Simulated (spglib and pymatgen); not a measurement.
Space group Fddd, origin choice 1 (No. 70); a = 5.024 Å, b = 8.618 Å, c = 8.759 Å, α = β = γ = 90.00°

| atom | site | symmetry | x | y | z |
|---|---|---|---|---|---|
| Ti | 8b | 222 | 0.5000 | 0.5000 | 0.5000 |
| Ge | 16f | .2. | 0.0000 | 0.1674 | 0.0000 |

**Question.** Decompose the zone-centre vibrations into irreducible representations and say which are IR or Raman active.

**Answer.** Point group mmm, 6 atoms in the primitive cell, 18 modes. Γ = Ag + 3B1g + 2B2g + 3B3g + Au + 3B1u + 2B2u + 3B3u. Acoustic: B1u + B2u + B3u. IR active: 2B1u + B2u + 2B3u. Raman active: Ag + 3B1g + 2B2g + 3B3g. Silent: Au. (Labels as in phonopy's character tables, standard setting.)

Structure: Materials Project mp-567889, relaxed with DFT. Analysis: spglib and pymatgen, 0.01 Å.
